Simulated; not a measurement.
Input file for the unnamed code:

Unnamed-code input:
```yaml
crystal:
  lattice:
    - [0.0, 1.9, 1.9]
    - [1.9, 0.0, 1.9]
    - [1.9, 1.9, 0.0]
  atoms:
    - { symbol: Rh, position: [0.0, 0.0, 0.0] }
kpoints:
  mp_grid: { grid: [15, 15, 15] }
basis: { xc_grid: 2 }
hamiltonian:
  xc: pbe
  dispersion: d3bj
  pseudopotentials: { paw: { folder: ./paw }, kind: paw }
scf:
  occupations: { method: gaussian, width: 0.1 }
relax:
  f_tol: 0.02
  max_steps: 150
  cell: {}
output: { eigenvalues: true }
```

Output (shortened):

```
Relaxation: its limit of steps is 150 (relax.max_steps)
Pseudopotentials: kind: paw
Pseudopotential: Rh, paw, valence charge 17
Functional definition: PBE
Crystal: 1 atoms, lattice volume = 13.718 Å³
Basis set: ecut = 420 eV, 283 PW (Γ), exchange–correlation on 36×36×36 points (8 copies of the dense FFT grid, shifted against one another)
Bands: 13, of which v1, the nominal top of the filled ones, is band 9 counted from 1 (8 counted from 0)
Symmetry: 48 space group operations
Space group: Fm-3m (ITA 225), of the structure as read, at distance tolerance 2.4e-5 Å
k-points: 120 of 3375
Initial density: superposition of atomic densities (chi_scale 0.1, normalization cell)
Initial wavefunctions: pseudopotential atomic-orbital guess
Eigensolver: davidson
Functional: x = pbe(κ = 0.804, μ = 0.2195149727645171), c = pbe(β = 0.06672455060314922)
SCF iter   1: F=—  HF=-6404.054789 eV  |F-HF|=—  |Δ(HF+E_count)|=         —  Δρ=1.11e-1  dr2=1.57e0  ethr=3.10e-3  ⟨swp⟩=5.0  Hψ=8407  notcnv=0
all-band conjugate gradients solve this SCF's bands
preconditioner: auto → none
SCF iter   2: F=—  HF=-6403.625931 eV  |F-HF|=—  |Δ(HF+E_count)|=   4.29e-1  Δρ=4.28e-2  dr2=1.37e-1  ethr=3.10e-3  ⟨swp⟩=2.2  Hψ=3903  notcnv=0  defer=37
SCF iter   3: F=—  HF=-6403.583301 eV  |F-HF|=—  |Δ(HF+E_count)|=   4.26e-2  Δρ=1.47e-2  dr2=8.62e-3  ethr=8.03e-4  ⟨swp⟩=2.6  Hψ=3078  notcnv=0  defer=37
SCF iter   4: F=—  HF=-6403.582602 eV  |F-HF|=—  |Δ(HF+E_count)|=   6.99e-4  Δρ=1.00e-3  dr2=5.49e-5  ethr=5.07e-5  ⟨swp⟩=1.0  Hψ=1525  notcnv=0  defer=37
SCF iter   5: F=—  HF=-6403.582617 eV  |F-HF|=—  |Δ(HF+E_count)|=   1.53e-5  Δρ=1.17e-4  dr2=5.90e-7  ethr=3.23e-7  ⟨swp⟩=2.1  Hψ=2548  notcnv=0  defer=37
SCF iter   6: F=-6403.582617 eV  HF=-6403.582617 eV  |F-HF|=1.37e-10  |Δ(HF+E_count)|=   9.52e-8  Δρ=6.38e-6  dr2=1.64e-9  ethr=5.88e-10  ⟨swp⟩=6.0  Hψ=7243  notcnv=0
SCF 1 converged in 6 iterations: F = -6403.582617 eV  dr2 = 1.64e-9
relax step   1: F+E_penalty+E_count = -6403.58261692 eV  Δ(F+E_penalty+E_count) = +0.000e0 eV  max|allowed force component| = 0.000e0 eV/Å  Δτ_max = 0.0000 Å  P = -1.448 GPa  Ω = 13.718 Å³  (6 SCF iters, dr2 threshold 1.00e-7 eV, accepted)
density extrapolation: transplant  |δρ|_rms = 5.724e-2 e/Å³  SAD shift = 1.602e-2 e/Å³
Crystal: 1 atoms, lattice volume = 13.590 Å³
Initial density: handed on by an earlier stage of this run
Initial wavefunctions: those handed on with the density
iter 1 solved again at ethr=3.51e-7 eV; its pass at ethr=3.10e-3 eV (dr2=5.97e-5 eV) is discarded
SCF iter   1: F=—  HF=-6403.582830 eV  |F-HF|=—  |Δ(HF+E_count)|=         —  Δρ=8.21e-4  dr2=6.49e-5  ethr=3.51e-7  ⟨swp⟩=2.0  Hψ=10393  notcnv=0
preconditioner: auto → none
SCF iter   2: F=—  HF=-6403.582826 eV  |F-HF|=—  |Δ(HF+E_count)|=   4.38e-6  Δρ=4.60e-4  dr2=1.07e-5  ethr=3.51e-7  ⟨swp⟩=2.1  Hψ=2146  notcnv=0
SCF iter   3: F=—  HF=-6403.582826 eV  |F-HF|=—  |Δ(HF+E_count)|=   5.29e-7  Δρ=1.76e-4  dr2=1.53e-6  ethr=6.30e-8  ⟨swp⟩=2.7  Hψ=2652  notcnv=0
SCF iter   4: F=—  HF=-6403.582827 eV  |F-HF|=—  |Δ(HF+E_count)|=   6.30e-7  Δρ=7.30e-5  dr2=2.51e-7  ethr=9.01e-9  ⟨swp⟩=1.0  Hψ=1560  notcnv=0
SCF iter   5: F=-6403.582827 eV  HF=-6403.582827 eV  |F-HF|=4.21e-9  |Δ(HF+E_count)|=   1.16e-7  Δρ=1.46e-5  dr2=9.93e-9  ethr=5.88e-10  ⟨swp⟩=3.3  Hψ=4172  notcnv=0
SCF 2 converged in 5 iterations: F = -6403.582827 eV  dr2 = 9.93e-9
relax step   2: F+E_penalty+E_count = -6403.58282685 eV  Δ(F+E_penalty+E_count) = -2.099e-4 eV  max|allowed force component| = 0.000e0 eV/Å  Δτ_max = 0.0000 Å  P = +1.195 GPa  Ω = 13.590 Å³  energy of the carried Pulay correction = +9.807e-5 eV  (5 SCF iters, dr2 threshold 1.00e-7 eV, accepted)
density extrapolation: transplant  |δρ|_rms = 5.774e-2 e/Å³  SAD shift = 7.238e-3 e/Å³
Crystal: 1 atoms, lattice volume = 13.647 Å³
iter 1 solved again at ethr=6.14e-8 eV; its pass at ethr=3.10e-3 eV (dr2=1.04e-5 eV) is discarded
SCF iter   1: F=—  HF=-6403.582993 eV  |F-HF|=—  |Δ(HF+E_count)|=         —  Δρ=3.56e-4  dr2=1.25e-5  ethr=6.14e-8  ⟨swp⟩=2.0  Hψ=10060  notcnv=0
preconditioner: auto → none
SCF iter   2: F=—  HF=-6403.582994 eV  |F-HF|=—  |Δ(HF+E_count)|=   1.10e-6  Δρ=2.00e-4  dr2=2.05e-6  ethr=6.14e-8  ⟨swp⟩=2.2  Hψ=2236  notcnv=0
SCF iter   3: F=—  HF=-6403.582994 eV  |F-HF|=—  |Δ(HF+E_count)|=   7.05e-8  Δρ=7.70e-5  dr2=2.91e-7  ethr=1.21e-8  ⟨swp⟩=2.7  Hψ=2613  notcnv=0
SCF iter   4: F=-6403.582995 eV  HF=-6403.582995 eV  |F-HF|=2.17e-8  |Δ(HF+E_count)|=   1.19e-7  Δρ=3.40e-5  dr2=5.45e-8  ethr=5.88e-10  ⟨swp⟩=3.0  Hψ=4123  notcnv=0
SCF 3 converged in 4 iterations: F = -6403.582995 eV  dr2 = 5.45e-8
relax step   3: F+E_penalty+E_count = -6403.58299464 eV  Δ(F+E_penalty+E_count) = -1.678e-4 eV  max|allowed force component| = 0.000e0 eV/Å  Δτ_max = 0.0000 Å  P = -0.014 GPa  Ω = 13.647 Å³  energy of the carried Pulay correction = +5.384e-5 eV  (4 SCF iters, dr2 threshold 1.00e-7 eV, accepted)
Crystal: 1 atoms, lattice volume = 13.647 Å³
Initial wavefunctions: pseudopotential atomic-orbital guess (no wavefunctions were taken with the density)
iter 1 solved again at ethr=1.34e-8 eV; its pass at ethr=3.10e-3 eV (dr2=2.28e-6 eV) is discarded
SCF iter   1: F=—  HF=-6403.582939 eV  |F-HF|=—  |Δ(HF+E_count)|=         —  Δρ=3.16e-5  dr2=4.76e-8  ethr=1.34e-8  ⟨swp⟩=2.9  Hψ=12670  notcnv=0
preconditioner: auto → none
SCF iter   2: F=—  HF=-6403.582941 eV  |F-HF|=—  |Δ(HF+E_count)|=   2.56e-6  Δρ=1.81e-5  dr2=1.27e-8  ethr=2.80e-10  ⟨swp⟩=2.5  Hψ=2275  notcnv=0
SCF iter   3: F=—  HF=-6403.582941 eV  |F-HF|=—  |Δ(HF+E_count)|=   1.43e-8  Δρ=7.52e-6  dr2=7.28e-9  ethr=7.45e-11  ⟨swp⟩=2.1  Hψ=2377  notcnv=0
SCF iter   4: F=-6403.582941 eV  HF=-6403.582941 eV  |F-HF|=3.64e-12  |Δ(HF+E_count)|=   2.07e-9  Δρ=3.39e-7  dr2=4.20e-12  ethr=1.00e-12  ⟨swp⟩=4.1  Hψ=7238  notcnv=0
SCF 4 converged in 4 iterations: F = -6403.582941 eV  dr2 = 4.20e-12
relax step   4: F+E_penalty+E_count = -6403.58294143 eV  Δ(F+E_penalty+E_count) = +5.321e-5 eV  max|allowed force component| = 0.000e0 eV/Å  Δτ_max = 0.0000 Å  P = -0.011 GPa  Ω = 13.647 Å³  stress off target by 1.11e-2 GPa  SCF on the basis re-selected at this cell (its energy is not comparable with the rows above)  (4 SCF iters)
basis re-selected at this cell: Δ(F+E_penalty+E_count) = +5.321e-5 eV, ΔP = +0.003 GPa vs the last step
SCF converged after 4 iterations
Stability not checked (too_few_readings)
Free energy (F): -6403.582941 eV
Harris-Foulkes:  -6403.582941 eV  (|F-HF|=3.64e-12)
Internal energy: -6403.576165 eV  (E = F + TS)
E sigma→0 (E₀):  -6403.579553 eV
Entropy (-TS):   -0.006776 eV (-6.776 meV/atom)
Fermi energy:    22.642738 eV
--- Per-component energies (eV) ---
  E_band       = -81.796536
  E_kinetic    = 537.900127
  E_local      = -1462.105408  (includes V_loc(G=0)·N_el)
  E_nonlocal   = 298.041405
  E_hartree    = 543.541971
  E_xc         = -202.117401
  E_vxc        = -253.672370  (∫ρ·V_xc dr)
  E_paw        = -3603.345938  (= ΣΔE_a)
  E_vpaw       = -289.044252  (= ΣTr[D̂ρ^β])
  E_aug_tail   = 0.000038  (compensation charges beyond the density's cutoff)
  E_ewald      = -2514.838463
  E_disp       = -0.652498  (pairwise vdW)
  E_smearing   = -0.006776  (= −TS)
  E_closure    =  0.000000  (closes the sum)
  Σ components = -6403.582941   (vs F -6403.582941, Δ=0.00e0)
  [band-id]    e_kinetic+e_local+e_nonlocal+2·e_hartree+e_vxc+e_vpaw+e_augmentation_tail = -81.796516   (vs E_band -81.796536, Δ=1.92e-5)
--- Forces (eV/Å), atoms counted from 1 ---
  atom   1  Rh     0.00000000     0.00000000     0.00000000
  max |Σ_I F_I| component: 0.0 eV/Å
--- Stress (GPa, compression-positive) ---
       -0.011073       0.000000       0.000000
        0.000000      -0.011073       0.000000
        0.000000       0.000000      -0.011073
  P = ⅓ Tr σ = -0.0111 GPa (-0.111 kbar)
  The stress holds the Pulay correction. Without it, at fixed plane waves, as pw.x and ABINIT print it: P = -0.1352 GPa
  The stress includes an estimate of the error left by incomplete SCF convergence (largest component -0.0001 GPa).
--- Band table (eV; the first three rows and the last of 120) ---
  k-point 0: bands = ["-56.2900", "-23.7430", "-23.7430", "-23.7430", "14.6173", "19.5043", "19.5043", "19.5043", "21.6165", "21.6165", "38.4318", "43.7944", "43.7944"]
  k-point 1: bands = ["-56.2850", "-23.7765", "-23.7475", "-23.7475", "14.7967", "19.4254", "19.5749", "19.5749", "21.5777", "21.5777", "38.6887", "42.8936", "44.0554"]
  k-point 2: bands = ["-56.2708", "-23.8709", "-23.7603", "-23.7603", "15.2987", "19.2472", "19.7454", "19.7454", "21.5111", "21.5111", "39.3369", "41.1330", "44.8021"]
  k-point 119: bands = ["-56.1355", "-24.2567", "-24.2226", "-24.0178", "17.5556", "18.5001", "19.0660", "21.4286", "23.5469", "31.9724", "32.0300", "34.3134", "35.7688"]
  band table: 13 of 13 bands, residual norms ≤ 1.0e-3 eV
--- Relaxed structure (3 steps of the walk, 3 accepted, 1 SCFs on fresh bases) ---
  F+E_penalty+E_count = -6403.58294143 eV   max|allowed force component| = 0.000e0 eV/Å   (the final SCF, on the basis selected at the relaxed cell)
to start a new deck from the relaxed geometry:
  cell:  # Å, volume = 13.6473 Å³
    - [0.0, 1.8967313946512363, 1.8967313946512363]
    - [1.8967313946512363, 0.0, 1.8967313946512363]
    - [1.8967313946512363, 1.8967313946512363, 0.0]
  atoms:
    - { symbol: Rh, position: [0.0, 0.0, 0.0] }
```

Cost: very roughly 8 core-seconds on shared cores.

The PBE+D3(BJ) relaxation kept the symmetry of its start. The run is not spin-polarised. The pairwise dispersion correction was not fitted to metals. Scalar-relativistic: spin–orbit coupling is off unless named, which matters more the heavier the elements.

Potentials: the earlier of the program's two PAW sets.

The unnamed code is a plane-wave DFT program.
